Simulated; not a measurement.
LiTaO3:
```
CELL_PARAMETERS angstrom
      3.89424     0.00000     0.00000
      0.00000     3.89424     0.00000
      0.00000     0.00000     3.95837
ATOMIC_POSITIONS crystal
  Ta 0.50000 0.50000 0.40518
  Li 0.00000 0.00000 0.15896
  O  0.50000 0.50000 0.86672
  O  0.50000 0.00000 0.33757
  O  0.00000 0.50000 0.33757
```

Cartesian axes are those of the cell as given.

### Question
Give the high-frequency dielectric tensor and the Born effective charge tensors of the independent atoms from DFPT, plane-wave PAW LDA.

### Answer

ε∞:
```
4.56  0.00  0.00
0.00  4.56  0.00
0.00  0.00  4.43
```
Z* of atom 1 (Ta), rows: field, columns: displacement, in e:
```
7.61  0.00  0.00
0.00  7.61  0.00
0.00  0.00  6.98
```
Z* of atom 2 (Li), rows: field, columns: displacement, in e:
```
1.10  0.00  0.00
0.00  1.10  0.00
0.00  0.00  0.99
```
Z* of atom 3 (O), rows: field, columns: displacement, in e:
```
-1.29   0.00   0.00
 0.00  -1.29   0.00
 0.00   0.00  -5.38
```
Z* of atom 4 (O), rows: field, columns: displacement, in e:
```
-1.67   0.00   0.00
 0.00  -5.75   0.00
 0.00   0.00  -1.30
```

Space group P4mm. The start of the workflow was typed in or built on a structure type; neither database checked (COD, Materials Project) lists it. It is not the phase usual at ambient conditions (space group No. 161). The LDA relaxation kept the symmetry of its start. At this level the phase is dynamically unstable (imaginary phonons). No spin polarisation was allowed. Scalar-relativistic: spin–orbit coupling is off unless named, which matters more the heavier the elements.

Potentials: the earlier of the program's two PAW sets. The files were generated under PBE; for other functionals the program regenerates the frozen cores, and for LDA and PBEsol the local potential too.
